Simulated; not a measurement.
Ga2Se3 in space group Cc (No. 9; Pearson symbol mS20), PBEsol in a plane-wave PAW code, all energies at zero smearing, with the estimated change up to a 700 eV cutoff added, with one set of potentials and settings (totals compare only within such a set). Cell of 10 atoms (4 Ga, 6 Se): -47523.662 eV.

```tsv
element	reference phase	E (eV/atom)
Ga	Cmce, 4 atoms in the cell	-3743.2031
Se	P3_121, 3 atoms in the cell	-5424.2079
```

Formation energy per atom, worked out: (-47523.662 − 4×(-3743.2031) − 6×(-5424.2079))/10 = -0.560 eV/atom (-54 kJ per mol of atoms), at 0 K, without zero-point energy or fitted corrections.

The workflow started from a Materials Project entry (that database holds measured and hypothetical structures alike); the Crystallography Open Database files this formula in space group No. 9, but the cells were not matched. Whether it is the stable phase at ambient conditions was not checked. The cell was relaxed with PBEsol under the symmetry of its start; whether a distortion lowers the energy is not shown. The references are the lowest solids computed at this level, not always the standard phases.

Potentials: the later of the program's two PAW sets.
